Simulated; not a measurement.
Hill shear modulus from LDA minus that from PBE (% of the latter), each on its own relaxed cell (plane waves, PAW; no spin–orbit coupling, no Hubbard U), by class (classes overlap):

| class | phases | mean | median | mean absolute | 10th percentile | 90th percentile | share above zero (%) |
|---|---|---|---|---|---|---|---|
| halides | 25 | 27 | 27 | 27 | 15 | 36 | 100 |
| sulfides, selenides and tellurides | 18 | 9 | 11 | 10 | -3 | 17 | 78 |
| crystals with elements from indium on | 26 | 14 | 13 | 14 | 6 | 27 | 92 |
| all crystals | 75 | 16 | 15 | 16 | 3 | 29 | 95 |

Some cases that may be named, with their rank among the 75 from the lowest: MgTe, zinc blende -2 % (rank 4); MgH2, rutile 0 % (rank 6); AgI, zinc blende 15 % (rank 39); CsPbCl3, cubic perovskite 15 % (rank 40); LiBr, rock salt 36 % (rank 74); AgBr, rock salt 44 % (rank 75).

The phases are those computed here (of each formula those with measured values and the lowest at some level), not a balanced benchmark, and neither functional is the truth. Pairs that end in unlike spin orders or unlike minima (c/a over 6 % apart, 30 % for weakly bound crystals), magnets with 4f shells, solids of gases and phases set aside for tests are left out, and so are metals.

1 hold 4f electrons in the valence, where a lower state may exist.

Not the usual ambient phase: CsPbCl3, cubic perovskite; MgTe, zinc blende (usually wurtzite); AgI, zinc blende (metastable beside wurtzite). Unstable at this level: CsPbCl3, cubic perovskite with LDA. All cells were relaxed under the symmetry of their starts (and spin orders); stability against distortions was not tested throughout. Named crystals with no word on spin ran without spin polarisation. Spin–orbit coupling is left out wherever it is not named.

Potentials: the later of the program's two PAW sets.

The program is a plane-wave DFT code.
